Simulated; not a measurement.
Structure relaxation, GeS

The start is a relaxed GeS cell shaken by Gaussian noise of σ = 0.08 Å a coordinate. Cell shape, volume and atoms are optimised at zero target pressure with PBEsol (plane waves to 420 eV, PAW, scalar-relativistic). The first steps use a coarse 3×6×6 k-mesh.

Starting cell:
```
GeS
1.0
   10.29239     0.00000     0.00000
    0.00000     3.66240     0.00000
    0.00000     0.00000     4.15317
Ge S
4 4
Direct
  0.36707   0.22338   0.40285
  0.88690   0.24901   0.13141
  0.61793   0.74665   0.60026
  0.11591   0.76648   0.85414
  0.14174   0.25631   0.49648
  0.63823   0.25983   0.98255
  0.85208   0.77740   0.51806
  0.35581   0.71890   0.98727
```

* **Energy released**: 0.03 eV/atom
* **Relative to the parent**: The parent structure is recovered, Pnma (No. 62)
* **Shortest distances (start → end)**: The closest pairs of elements (up to four, under 3.6 Å), start → end: Ge–S 2.34 → 2.45 Å; Ge–Ge 3.16 → 3.22 Å; S–S 3.36 → 3.48 Å
* **Band gap at the end**: 0.84 eV, indirect (valence top at 67 % of the way from Γ to Z, conduction bottom at Γ) (no spin-orbit coupling)
* **Optimiser moves**: 7

Final structure:

```cif
data_Ge4S4
_chemical_formula_sum 'Ge4 S4'
_space_group_name_H-M_alt 'Pnma'
_space_group_IT_number 62
_space_group_name_Hall '-P 2ac 2n'
_cell_length_a 10.29302
_cell_length_b 3.66232
_cell_length_c 4.15329
_cell_angle_alpha 90.000
_cell_angle_beta 90.000
_cell_angle_gamma 90.000
loop_
_space_group_symop_operation_xyz
  'x, y, z'
  '-x, -y, -z'
  '-x+1/2, -y, z+1/2'
  'x+1/2, y, -z+1/2'
  'x+1/2, -y+1/2, -z+1/2'
  '-x+1/2, y+1/2, z+1/2'
  '-x, y+1/2, -z'
  'x, -y+1/2, z'
loop_
_atom_site_label
_atom_site_type_symbol
_atom_site_symmetry_multiplicity
_atom_site_Wyckoff_symbol
_atom_site_fract_x
_atom_site_fract_y
_atom_site_fract_z
_atom_site_occupancy
Ge1 Ge 4 c 0.11923 0.25000 0.12044 1
S1 S 4 c 0.35226 0.25000 0.00508 1
```

Final values are on a 4×9×8 k-mesh of the relaxed cell. No spin polarisation in the result.

The first start was generated by placing the elements on the sites of a structure type. A measured structure of GeS has the same space group, Pnma (No. 62); the sites were not compared with it.
